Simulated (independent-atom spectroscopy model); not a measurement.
# X-ray reflectivity of La / Al₂O₃

Simulated: specular X-ray reflectivity by Parratt recursion with Névot-Croce roughness and Henke factors; no beam divergence or background; θ is the grazing angle of incidence, not 2θ. Photon energy 8047.8 eV; layers from the top.

```csv
layer,density (g/cm³),thickness (nm),roughness of its top (nm)
La,5.86,2.13,0.46
Al₂O₃,3.95,substrate,0.44
```

(θ (°), log₁₀ R): (0.100, -0.04), (0.150, -0.06), (0.200, -0.08), (0.250, -0.11), (0.300, -0.65), (0.350, -1.24), (0.400, -1.58), (0.450, -1.83), (0.500, -2.04), (0.550, -2.21), (0.600, -2.35), (0.650, -2.48), (0.700, -2.60), (0.750, -2.71), (0.800, -2.82), (0.850, -2.92), (0.900, -3.01), (0.950, -3.11), (1.000, -3.20), (1.050, -3.29), (1.100, -3.38), (1.150, -3.47), (1.200, -3.56), (1.250, -3.66), (1.300, -3.75), (1.350, -3.84), (1.400, -3.94), (1.450, -4.04), (1.500, -4.14), (1.550, -4.24), (1.600, -4.35), (1.650, -4.45), (1.700, -4.56), (1.750, -4.67), (1.800, -4.79), (1.850, -4.90), (1.900, -5.02), (1.950, -5.13), (2.000, -5.25), (2.050, -5.37), (2.100, -5.48), (2.150, -5.59), (2.200, -5.69), (2.250, -5.78), (2.300, -5.87), (2.350, -5.95), (2.400, -6.02), (2.450, -6.08), (2.500, -6.13), (2.550, -6.18), (2.600, -6.23), (2.650, -6.27), (2.700, -6.32), (2.750, -6.36), (2.800, -6.41), (2.850, -6.46), (2.900, -6.51), (2.950, -6.57), (3.000, -6.63), (3.050, -6.70)

The reflectivity stays below one half from 0.3° on. Away from its ends the grid shows no minima deeper than 0.02 in log₁₀ R, and log₁₀ R is -6.7 at 3.05°.
